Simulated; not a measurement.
TaP in space group I4_1md (No. 109; Ta on 4a, P on 4a) at seven volumes, LDA (plane waves, PAW), shape and atoms relaxed at each. One row is withheld.

```
V (Å³/atom)  P (GPa)
-----------  -------
13.803         25.77
14.258             ?
14.713          7.32
15.168          0.00
15.623         -6.26
16.078        -11.63
16.533        -16.22
```

Problem. Fit the shown pressures and predict the withheld one.

Solution. P = (3/2)B₀(x^(7/2) − x^(5/2))[1 + (3/4)(B′ − 4)(x − 1)] with x = (V₀/V)^(2/3). Least squares on the six rows gives V₀ = 15.168 Å³/atom, B₀ = 225 GPa, B′ = 4.12. At V = 14.258, x = 1.0421 and P = 15.82 GPa. The run itself gave 15.85 GPa.

The workflow started from a Materials Project entry (that database holds measured and hypothetical structures alike); the Crystallography Open Database copy checked does not list it. COD files the formula under space group No. 141, but the polar I4_1md structure is the established ambient phase of TaP, a Weyl semimetal. The cell was relaxed with LDA under the symmetry of its start; of distortions, only those at the zone centre were tested. No spin polarisation was allowed. Spin–orbit coupling is left out wherever it is not named.

Potentials: the later of the program's two PAW sets.
